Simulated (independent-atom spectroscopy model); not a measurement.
Calculated thin-foil intensities (RBEB ionisation, xraylib yields and rates) for an ideal detector. Only a fixed set of main lines is modelled (Kα, Kβ; from Sc Lℓ, Lη, Lα, Lβ1-4,6,15, Lγ1-3; from Gd Mα and Mβ, which are rough), and Siegbahn partners within 80 eV are merged at their weighted mean. Lines under 0.5 % are left out. Conditions: 200 keV beam, spectrum up to 40 keV.

Q: Which composition gives this spectrum?

| energy (keV) | relative intensity |
| --- | --- |
| 0.677 | 100.0 |
| 1.482 | 2.5 |
| 1.542 | 0.92 |
| 1.686 | 1.2 |
| 1.694 | 60.2 |
| 1.752 | 25.8 |
| 1.823 | 3.6 |
| 1.922 | 29.7 |
| 1.996 | 12.7 |
| 2.068 | 1.9 |
| 2.270 | 46.1 |
| 2.362 | 24.2 |
| 8.953 | 1.5 |
| 10.172 | 3.0 |
| 10.268 | 26.0 |
| 11.931 | 1.3 |
| 12.213 | 10.1 |
| 12.269 | 5.5 |
| 12.390 | 1.5 |
| 13.375 | 37.3 |
| 14.291 | 2.0 |
| 14.933 | 16.6 |
| 14.958 | 5.8 |
| 15.185 | 0.66 |
| 16.734 | 2.7 |

In this model the signal per atom, relative to the largest, is 0.361 for the peak at 0.677, 0.653 for the peak at 1.694, 0.645 for the peak at 1.922, 1.00 for the peak at 2.270.

A. Rb₂YTlF₆
B. Rb₂YTl₂F₆
C. Rb₂YTl₃F₇
D. Rb₂YTl₂F₅

A: A. Assignments: 0.677 F Kα1,2, 1.482 Rb Lℓ, 1.542 Rb Lη, 1.686 Y Lℓ, 1.694 Rb Lα1,2, 1.752 Rb Lβ1, 1.823 Rb Lβ3,4, 1.922 Y Lα1,2, 1.996 Y Lβ1, 2.068 Y Lβ3,4, 2.270 Tl Mα1,2, 2.362 Tl Mβ, 8.953 Tl Lℓ, 10.172 Tl Lα2, 10.268 Tl Lα1, 11.931 Tl Lβ4, 12.213 Tl Lβ1, 12.269 Tl Lβ2,15, 12.390 Tl Lβ3, 13.375 Rb Kα1,2, 14.291 Tl Lγ1, 14.933 Y Kα1,2, 14.958 Rb Kβ1,3, 15.185 Rb Kβ2, 16.734 Y Kβ1,3. Intensity over signal per atom gives F 100.0/0.361 ≈ 280, Rb 60.2/0.653 ≈ 92, Y 29.7/0.645 ≈ 46, Tl 46.1/1.00 ≈ 46, in the ratio 6 : 2 : 1 : 1.
